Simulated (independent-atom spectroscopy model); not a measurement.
# MnPt₃O₆: electron backscattering and penetration

Material: MnPt₃O₆, density 10.665 g/cm³ (from a DFT-relaxed cell). Simulated by single-scattering Monte Carlo in a thick homogeneous target (6000 tracks per energy, so values carry statistical noise): Dirac partial-wave elastic cross sections of free atoms and continuous slowing down by the Joy-Luo formula, without straggling or secondary electrons. Tracks are followed down to 3 % of the beam energy or 100 eV, whichever is larger.

Beam tilt 45° from the normal.

| beam (keV) | backscatter coefficient | mean exit energy / beam energy | depth holding 99 % of tracks (nm) | median deposition depth (nm) | radius holding 90 % of exits (nm) |
| --- | --- | --- | --- | --- | --- |
| 5 | 0.47 | 0.75 | 100 | 27 | 55 |
| 7 | 0.48 | 0.76 | 170 | 45 | 93 |
| 15 | 0.51 | 0.78 | 560 | 150 | 310 |

Run: 0.68 s of CPU time on 1 thread of Intel(R) Xeon(R) Processor @ 2.60GHz (shared host), peak memory 0.87 GiB.
